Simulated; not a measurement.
The relaxed structure here is a generated cell of SiAs: the first start was made by a random draw of sites in a space group, and the end was not matched to a known phase here, so it may be hypothetical.

A relaxed structure of SiAs. All values below come from PBE (plane waves to 420 eV, PAW, scalar-relativistic).

```cif
data_As2Si2
_chemical_formula_sum 'As2 Si2'
_space_group_name_H-M_alt 'P 1'
_space_group_IT_number 1
_cell_length_a 6.86632
_cell_length_b 3.72803
_cell_length_c 3.72803
_cell_angle_alpha 57.116
_cell_angle_beta 90.000
_cell_angle_gamma 90.000
loop_
_space_group_symop_operation_xyz
  'x, y, z'
loop_
_atom_site_label
_atom_site_type_symbol
_atom_site_fract_x
_atom_site_fract_y
_atom_site_fract_z
_atom_site_occupancy
As1 As 0.31761 0.96987 0.46987 1
As2 As 0.68239 0.46987 0.96987 1
Si1 Si 0.13715 0.28807 0.78807 1
Si2 Si 0.86285 0.78807 0.28807 1
```

Q: Find the space group and the Wyckoff positions (tolerance 0.01 Å).

A: Space group Aem2 (No. 39); a = 6.8663 Å, b = 3.5644 Å, c = 6.5489 Å, α = 90.00°, β = 90.00°, γ = 90.00°

```tsv
atom	site	symmetry	x	y	z
As	4c	.m.	0.6824	0.2500	0.2199
Si	4c	.m.	0.1371	0.2500	0.0381
```

Q: Give the shortest distances between elements (the closest pairs, up to four, under 3.6 Å).

A: As–Si 2.42 Å; Si–Si 2.59 Å; As–As 3.07 Å.

The volume per atom is 20.03 Å³. The density is 4.27 g/cm³ and the band gap is no gap (metallic). The density of states at the Fermi level is about 0.24 states/eV/atom (0.05 eV Fermi–Dirac broadening, 7×15×15 k-mesh).

No spin polarisation in the result.

The run could not lower the symmetry of its start; a shaken copy of this end point relaxes with PBE to Cm (No. 8) at a tolerance of 0.01 Å, R3m (No. 160) at 0.1 Å, 0.22 eV/atom lower.
